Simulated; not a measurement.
BaS:
```cif
data_Ba4S4
_chemical_formula_sum 'Ba4 S4'
_space_group_name_H-M_alt 'Fm-3m'
_space_group_IT_number 225
_space_group_name_Hall '-F 4 2 3'
_cell_length_a 6.27153
_cell_length_b 6.27153
_cell_length_c 6.27153
_cell_angle_alpha 90.000
_cell_angle_beta 90.000
_cell_angle_gamma 90.000
loop_
_atom_site_label
_atom_site_type_symbol
_atom_site_symmetry_multiplicity
_atom_site_Wyckoff_symbol
_atom_site_fract_x
_atom_site_fract_y
_atom_site_fract_z
_atom_site_occupancy
Ba1 Ba 4 a 0.00000 0.00000 0.00000 1
S1 S 4 b 0.50000 0.50000 0.50000 1
```
(The calculation used a cell of 2 atoms; values per cell refer to that cell.)

Relaxed with LDA.

Task: Decompose the optical modes at the zone centre into irreducible representations, and say which are infrared and Raman allowed.

Result: Point group m-3m: Γ_opt = T1u. Infrared: T1u. Raman: none.

Task: Assign frequencies (DFPT, LDA (plane waves, PAW); without the LO–TO term).

Result: T1u 151 cm⁻¹.

The LDA relaxation kept the symmetry of its start; phonons on a q-mesh show no instability. Spin–orbit coupling is left out wherever it is not named.

Potentials: the later of the program's two PAW sets.
